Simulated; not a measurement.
A starting guess for Cu3Sb:

```yaml
crystal:
  lattice:
    - [4.50000, 0.00000, 0.00000]
    - [-2.25000, 3.89711, 0.00000]
    - [0.00000, 0.00000, 5.10000]
  atoms:
    - { symbol: Sb, position: [0.00000, 0.00000, 0.00000] }
    - { symbol: Cu, position: [0.00000, 0.00000, 0.50000] }
    - { symbol: Cu, position: [0.33333, 0.66667, 0.00000] }
    - { symbol: Cu, position: [0.66667, 0.33333, 0.00000] }
```

**Question.** What pressure does DFT-PBE with PAW potentials find here?

**Answer.** -0.3 GPa.

**Question.** Cell and atoms are relaxed under the start's symmetry. What changes?

**Answer.** The volume shrinks by 1.2 % and the energy changes by -6 meV/atom; space group P6/mmm. Structure at the end of this first relaxation, on a coarse k-mesh:
```yaml
crystal:
  lattice:
    - [4.53128, 0.00000, 0.00000]
    - [-2.26564, 3.92420, 0.00000]
    - [0.00000, 0.00000, 4.96809]
  atoms:
    - { symbol: Sb, position: [0.00000, 0.00000, 0.00000] }
    - { symbol: Cu, position: [0.00000, 0.00000, 0.50000] }
    - { symbol: Cu, position: [0.33333, 0.66667, 0.00000] }
    - { symbol: Cu, position: [0.66667, 0.33333, 0.00000] }
```

The start of the workflow was typed in or built on a structure type; neither database checked (COD, Materials Project) lists it. Its standing as an ambient phase is unchecked. The cell was relaxed with PBE under the symmetry of its start; whether a distortion lowers the energy is not shown. The run is not spin-polarised. Its formation energy is positive at this level, so the cell may be metastable or incomplete. Scalar-relativistic: spin–orbit coupling is off unless named, which matters more the heavier the elements.

Potentials: the later of the program's two PAW sets.
